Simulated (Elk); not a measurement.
## Mn L2,3-edge absorption of MnSe

```xyz
2
Lattice="0.0000 2.7343 2.7343 2.7343 0.0000 2.7343 2.7343 2.7343 0.0000" Properties=species:S:1:pos:R:3 pbc="T T T"
Mn    0.0000    0.0000    0.0000
Se    2.7343    2.7343    2.7343
```

Atom numbers follow the list: Mn1, Se2.

The cell is the one relaxed in the Materials Project (mp-972), not relaxed further here; entries there can be hypothetical.

Runs of this kind can end on a higher state of the open shell or of the magnetic order, so this needn't be the ground state of the method.

All numbers below come from DFT, PBE, all-electron APW+lo, Dirac cores, scalar-relativistic bands with second-variational spin-orbit coupling (Elk 11.2.3 with local patches).

The runs use a Γ-centred 10×10×10 k mesh, Fermi–Dirac smearing of 0.272 eV, R·Kmax = 8 on the mean sphere radius, lmax = 10, spin-polarised from start moments Mn1 up, magnetisation along z, ending with a spin moment of 4.51 μB in the cell; no run of a second program bears this one out, and levels, gaps and moments can depend on Elk's basis and start; second-variational spin–orbit splittings of p shells run somewhat low.

The Mn 2p shell is put among the bands by a local orbital, and Im ε is summed over dipole transitions between independent particles: no core hole and no many-body shifts, Lorentzian width 0.27 eV, then smoothed by a Gaussian of σ = 0.45 eV. The mean is that of the xx, yy and zz components. Energies count from the threshold (the core level to the lowest empty state), 619 eV on the Kohn–Sham scale; measured edges lie higher. Transitions from the deeper spin–orbit partner start 10.8 eV higher, and overlap the range shown. Heights depend on the basis, and the smearing of the occupations adds weight just under the threshold. Peak positions grow less certain, by 1 to 2 eV, past some 12 eV over an onset, and fine ripples come from the finite k mesh.

Intensity scaled to 100 at the maximum of the mean:

```
E − threshold (eV)  mean  E ∥ x  E ∥ y  E ∥ z
              -1.4     3      3      3      3
              -0.8     6      6      6      6
              -0.2    16     16     16     17
               0.5    45     45     45     46
               1.1    88     89     89     88
               1.7    97     99     99     93
               2.4    64     63     63     65
               3.0    31     30     30     34
               3.6    15     15     15     16
               4.2    10     10     10      9
               4.9     8      8      8      8
               5.5     7      7      7      7
               6.1     8      8      8      8
               6.7    11     11     11     11
               7.4    12     12     12     12
               8.0    11     11     11     11
               8.6     9      9      9      9
               9.3     8      8      8      8
               9.9     8      8      8      9
              10.5    12     12     12     13
              11.1    25     24     24     25
              11.8    43     43     43     42
              12.4    45     47     47     42
              13.0    30     31     31     29
              13.7    18     18     18     19
              14.3    13     12     12     14
              14.9    11     11     11     11
              15.5    11     11     11     10
              16.2    11     11     11     11
              16.8    12     12     12     12
              17.4    12     12     12     12
```

Task: List the distinct peaks of the mean spectrum (prominence of 5 units or more within this range), on the full energy grid.

Result: 1.6 eV (100), 12.1 eV (47).

Time and hardware: the Elk run behind this (2 atoms in its input) took 14 min of wall time on one thread (processor not recorded). The command was `OMP_NUM_THREADS=1 elk`.
